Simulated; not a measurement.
Ba2ScO3F:
```cif
data_Ba4F2O6Sc2
_chemical_formula_sum 'Ba4 Sc2 O6 F2'
_space_group_name_H-M_alt 'I4mm'
_space_group_IT_number 107
_space_group_name_Hall 'I 4 -2'
_cell_length_a 4.14740
_cell_length_b 4.14740
_cell_length_c 13.52437
_cell_angle_alpha 90.000
_cell_angle_beta 90.000
_cell_angle_gamma 90.000
loop_
_atom_site_label
_atom_site_type_symbol
_atom_site_symmetry_multiplicity
_atom_site_Wyckoff_symbol
_atom_site_fract_x
_atom_site_fract_y
_atom_site_fract_z
_atom_site_occupancy
Ba1 Ba 2 a 0.00000 0.00000 0.63637 1
Ba2 Ba 2 a 0.00000 0.00000 0.36141 1
Sc1 Sc 2 a 0.00000 0.00000 0.98715 1
O1 O 4 b 0.00000 0.50000 0.00614 1
O2 O 2 a 0.00000 0.00000 0.83779 1
F1 F 2 a 0.00000 0.00000 0.16502 1
```
(The calculation used a cell of 7 atoms; values per cell refer to that cell.)

This is the r²SCAN-relaxed structure.

All from plane-wave PAW r²SCAN, unless another level is named. Predict the Bader charges.

Ba +1.54 to +1.58, Sc +2.04, O -1.44 to -1.42, F -0.87 e.

The workflow started from a Materials Project entry (that database holds measured and hypothetical structures alike); the Crystallography Open Database copy checked does not list it. Whether it is the stable phase at ambient conditions was not checked. Symmetry was held in the r²SCAN relaxation; its stability against distortions is not shown here. No spin polarisation was allowed. Spin–orbit coupling is left out wherever it is not named.

Potentials: the later of the program's two PAW sets.
